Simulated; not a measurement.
KF:
```
CELL_PARAMETERS angstrom
      0.00000     2.58109     2.58109
      2.58109     0.00000     2.58109
      2.58109     2.58109     0.00000
ATOMIC_POSITIONS crystal
  K  0.00000 0.00000 0.00000
  F  0.50000 0.50000 0.50000
```

Cartesian axes are those of the cell as given.

Problem. Give the high-frequency dielectric tensor and the Born effective charge tensors of the independent atoms from DFPT, LDA in a plane-wave PAW code.

Solution. 
ε∞:
```
2.10  0.00  0.00
0.00  2.10  0.00
0.00  0.00  2.10
```
Z* of atom 1 (K), rows: field, columns: displacement, in e:
```
1.15  0.00  0.00
0.00  1.15  0.00
0.00  0.00  1.15
```
Z* of atom 2 (F), rows: field, columns: displacement, in e:
```
-1.15   0.00   0.00
 0.00  -1.15   0.00
 0.00   0.00  -1.15
```

Space group Fm-3m (rock salt). The cell was relaxed with LDA under the symmetry of its start; phonons on a q-mesh show no instability.

Potentials: the later of the program's two PAW sets.
